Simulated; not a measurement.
Consider the following.

TiS₂:
```yaml
crystal:
  lattice:
    - [3.41483, 0.00000, 0.00000]
    - [-1.70742, 2.95733, 0.00000]
    - [0.00000, 0.00000, 5.78888]
  atoms:
    - { symbol: Ti, position: [0.00000, 0.00000, 0.00000] }
    - { symbol: S, position: [0.33333, 0.66667, 0.24214] }
    - { symbol: S, position: [0.66667, 0.33333, 0.75786] }
```

This is the r²SCAN+D4-relaxed structure.

Question: All from plane-wave PAW r²SCAN+D4, unless another level is named. Predict the highest zone-centre frequency (without LO–TO term).

Answer: 377 cm⁻¹.

Question: What about the vibrational entropy at 300 K?

Answer: 28.0 J/(K·mol of atoms).

Question: Predict the Poisson's ratio.

Answer: 0.21.

Space group P-3m1 (CdI2 type). Symmetry was held in the r²SCAN+D4 relaxation; phonons on a q-mesh show no instability. The run is not spin-polarised.

Potentials: the later of the program's two PAW sets.
